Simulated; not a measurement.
Given:

FeS₂:
```cif
data_Fe2S4
_chemical_formula_sum 'Fe2 S4'
_space_group_name_H-M_alt 'P 1'
_space_group_IT_number 1
_cell_length_a 4.36739
_cell_length_b 5.33321
_cell_length_c 3.34439
_cell_angle_alpha 90.000
_cell_angle_beta 90.000
_cell_angle_gamma 90.000
loop_
_space_group_symop_operation_xyz
  'x, y, z'
loop_
_atom_site_label
_atom_site_type_symbol
_atom_site_fract_x
_atom_site_fract_y
_atom_site_fract_z
_atom_site_occupancy
Fe1 Fe 0.00000 0.00000 0.00000 1
Fe2 Fe 0.50000 0.50000 0.50000 1
S1 S 0.20715 0.37443 0.00000 1
S2 S 0.70715 0.12557 0.50000 1
S3 S 0.29285 0.87443 0.50000 1
S4 S 0.79285 0.62557 0.00000 1
```

This is the PBEsol-relaxed structure.

**Question.** All from PBEsol (plane waves, PAW), unless another level is named. Predict the Born charges (a third of the trace).

**Answer.** Fe -4.87, S +2.43 e.

**Question.** Give the Bader charges.

**Answer.** Fe +0.65, S -0.33 e.

Space group Pnnm. Symmetry was held in the PBEsol relaxation. The workflow began spin-polarised and lost its moments.

Potentials: the later of the program's two PAW sets.
